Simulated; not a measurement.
Relaxed-ion elastic tensor of LiNbO3 in space group R-3c (No. 167; Li on 6a, Nb on 6b, O on 18e) in GPa (Voigt order), plane-wave PAW PBEsol; density 4.64 g/cm³, 10.58 Å³ per atom.

```csv
,1,2,3,4,5,6
1,281,70.8,99.6,-30.7,0.0,0.0
2,70.8,281,99.6,30.7,0.0,0.0
3,99.6,99.6,268,0.0,0.0,0.0
4,-30.7,30.7,0.0,101,0.0,0.0
5,0.0,0.0,0.0,0.0,101,-30.7
6,0.0,0.0,0.0,0.0,-30.7,105
```

**Question.** Is the crystal mechanically stable?

**Answer.** Yes: the smallest eigenvalue of C is 72.4 GPa.

**Question.** Work out the Voigt, Reuss and Hill averages.

**Answer.** K_V = 152, K_R = 152, K_H = 152; G_V = 98.8, G_R = 91.2, G_H = 95.0 GPa.

**Question.** Give Young's modulus, Poisson's ratio, Pugh's ratio and the universal anisotropy index.

**Answer.** E = 9KG/(3K + G) = 236 GPa; ν = 0.24; K/G = 1.60 (brittle by the Pugh limit of 1.75); A_U = 5G_V/G_R + K_V/K_R − 6 = 0.42.

**Question.** Estimate the sound speeds and the Debye temperature.

**Answer.** v_l = √((K + 4G/3)/ρ) = 7750 m/s, v_t = √(G/ρ) = 4520 m/s, mean 5020 m/s; Θ = (h/k)(3n/4πV)^(1/3) v_m = 681 K.

**Question.** Solve the Christoffel equation for the three sound speeds along x, y, z.

**Answer.** Eigenvalues of C_ijkl n_j n_l equal ρv². In km/s, slowest first: x 3.95, 5.37, 7.78; y 4.56, 4.76, 7.85; z 4.67, 4.67, 7.60.

**Question.** How much does each axis shrink under pressure?

**Answer.** Linear compressibilities β_i = Σ_j S_ij (j = 1 to 3): x 2.3, y 2.3, z 2.1 per TPa.

The first step of the workflow began from a Materials Project structure, measured or hypothetical; the Crystallography Open Database files this formula in space group No. 167, but the cells were not matched. It is not the phase usual at ambient conditions (space group No. 161). Symmetry was held in the PBEsol relaxation; its stability against distortions is not shown here. The run is not spin-polarised.

Potentials: the earlier of the program's two PAW sets. The files were generated under PBE; for other functionals the program regenerates the frozen cores, and for LDA and PBEsol the local potential too.
